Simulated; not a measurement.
RbNb₆S₈:
```
CELL_PARAMETERS angstrom
      9.51386     0.00000     0.00000
     -4.75693     8.23925     0.00000
      0.00000     0.00000     3.34731
ATOMIC_POSITIONS crystal
  Rb 0.00000 0.00000 0.50000
  Nb 0.37280 0.88620 0.74911
  Nb 0.62720 0.11380 0.25089
  Nb 0.11380 0.48659 0.74911
  Nb 0.88620 0.51341 0.25089
  Nb 0.51341 0.62720 0.74911
  Nb 0.48659 0.37280 0.25089
  S  0.66667 0.33333 0.75085
  S  0.33333 0.66667 0.24915
  S  0.05862 0.71182 0.75254
  S  0.94138 0.28818 0.24746
  S  0.28818 0.34679 0.75254
  S  0.71182 0.65321 0.24746
  S  0.65321 0.94138 0.75254
  S  0.34679 0.05862 0.24746
```

Relaxed with LDA. Special points in fractions of this cell's reciprocal vectors: Γ (0.000, 0.000, 0.000); M (0.500, 0.000, 0.000); K (0.333, 0.333, 0.000); A (0.000, 0.000, 0.500); L (0.500, 0.000, 0.500); H (0.333, 0.333, 0.500); H2 (0.333, 0.333, -0.500).

Problem. List the band energies nearest the Fermi level at these points for LDA in a plane-wave PAW code.

Solution. In eV from the Fermi level; about four levels below and three above (degenerate sets whole), none deeper than 8.9 eV; points with the same levels are listed once.

```tsv
k	below	above
Γ	-1.03 -1.03 -0.36 -0.36 -0.25	0.82 0.82 1.06
M	-0.42 -0.35 -0.26 -0.12	0.72 0.82 1.04
K	-0.34 -0.32 -0.32 -0.13	0.80 0.80 0.85
A	-1.93 -1.93 -0.86 -0.85	1.00 1.00 1.22 1.22
L	-1.84 -1.82 -0.96 -0.90	0.97 1.07 1.09
H	-1.82 -1.81 -0.93 -0.93	1.05 1.06 1.08 1.08
```

Space group P-3. The workflow started from a Materials Project entry (that database holds measured and hypothetical structures alike); the Crystallography Open Database copy checked does not list it. Whether it is the stable phase at ambient conditions was not checked. Symmetry was held in the LDA relaxation; whether a distortion lowers the energy is not shown. No spin polarisation was allowed. With an odd number of electrons in the cell and no spin polarisation, the count alone makes it a metal. Scalar-relativistic: spin–orbit coupling is off unless named, which matters more the heavier the elements.

Potentials: the later of the program's two PAW sets.
